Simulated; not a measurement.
**NaHgH3: balancing the decomposition**

These are results of DFT PBE, scalar-relativistic, plane waves, PAW, not measurements. All cells share a 420 eV cutoff and Γ-centred k meshes spaced at most about 0.3 Å⁻¹ (about 0.25 or finer for metals, 2π included). No spin polarisation.

Energies over the elements count from the elements' standard structures at the same level (H₂ as a molecule), with no fitted energy shifts. The references include crystalline Hg.

These are static total energies at zero pressure. Spin–orbit coupling, which can matter for Hg, is left out. With hydrogen, zero-point motion can shift formation energies by some tens of meV/atom.

A trial structure of NaHgH3 (reached from: perovskite family, AX3 layers stacked AB; relaxed: space group P6_3/mmc (No. 194), a = 5.093 Å, c = 6.081 Å) has a formation energy of 0.401 eV/atom. At its composition the lowest mixture among the elements and 7 reference phases computed alike (others may be missing) consists of these:

```
         phase   source  ΔE_f (eV/atom)
      H2 (gas)  element           0.000
   NaH (Fm-3m)      COD          -0.196
NaHg2 (P6/mmm)      COD          -0.253
```

Problem. Write the balanced decomposition and find its energy per atom, per formula unit and per mole of formula units.

Solution. Balancing Na, Hg and H gives 4 NaHgH3 → 5 H2 + 2 NaH + 2 NaHg2. The left side holds 20 atoms, and the products take 10/20 (H2), 4/20 (NaH) and 6/20 (NaHg2) of them. The mixture therefore lies at 10/20 × (0.000) + 4/20 × (-0.196) + 6/20 × (-0.253) = -0.115 eV/atom. The reaction energy is -0.115 − (0.401) = -0.516 eV/atom. Times 5 atoms that is -2.580 eV per NaHgH3, and times 96.485 it is -249 kJ per mole of NaHgH3. Decomposition is downhill, so the trial structure is unstable against this mixture. Entropy of the gas would favour the products further at finite temperature.
